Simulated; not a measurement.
Here is the system:

RbCl:
```
CELL_PARAMETERS angstrom
      0.00000     3.18909     3.18909
      3.18909     0.00000     3.18909
      3.18909     3.18909     0.00000
ATOMIC_POSITIONS crystal
  Rb 0.00000 0.00000 0.00000
  Cl 0.50000 0.50000 0.50000
```

This is the LDA-relaxed structure.

Question: All from DFT-LDA with PAW potentials, unless another level is named. Estimate the Born charges (a third of the trace).

Answer: Rb +1.16, Cl -1.16 e.

Question: Give the electronic dielectric constant ε∞ (DFPT).

Answer: 2.52.

Question: What about the static dielectric constant ε0 (ions relaxed, cell fixed)?

Answer: 4.86.

Space group Fm-3m (rock salt). The LDA relaxation kept the symmetry of its start; phonons on a q-mesh show no instability. Scalar-relativistic: spin–orbit coupling is off unless named, which matters more the heavier the elements.

Potentials: the later of the program's two PAW sets.
